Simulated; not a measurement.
Given:

Be2Ru:
```cif
data_Be16Ru8
_chemical_formula_sum 'Be16 Ru8'
_space_group_name_H-M_alt 'Fd-3m :1'
_space_group_IT_number 227
_space_group_name_Hall 'F 4d 2 3 -1d'
_cell_length_a 6.07412
_cell_length_b 6.07412
_cell_length_c 6.07412
_cell_angle_alpha 90.000
_cell_angle_beta 90.000
_cell_angle_gamma 90.000
loop_
_atom_site_label
_atom_site_type_symbol
_atom_site_symmetry_multiplicity
_atom_site_Wyckoff_symbol
_atom_site_fract_x
_atom_site_fract_y
_atom_site_fract_z
_atom_site_occupancy
Be1 Be 16 c 0.12500 0.12500 0.12500 1
Ru1 Ru 8 b 0.50000 0.50000 0.50000 1
```
(The calculation used a cell of 6 atoms; values per cell refer to that cell.)

This is the PBEsol-relaxed structure.

**Question.** All from the unnamed program at the PBEsol level (PAW), unless another level is named. Estimate the formation energy from the elements (no fitted shifts).

**Answer.** -0.33 eV/atom.

**Question.** Predict the density of states at the Fermi level.

**Answer.** 0.62 states/eV per atom (mean over ±0.08 eV).

The cell is a constructed one: a structure type filled with these elements; neither database checked (COD, Materials Project) lists it. Whether it is the stable phase at ambient conditions was not checked. The cell was relaxed with PBEsol under the symmetry of its start; whether a distortion lowers the energy is not shown. No spin polarisation was allowed. The references are the lowest solids computed at this level, not always the standard phases. Spin–orbit coupling is left out wherever it is not named.

Potentials: the earlier of the program's two PAW sets. The files were generated under PBE; for other functionals the program regenerates the frozen cores, and for LDA and PBEsol the local potential too.
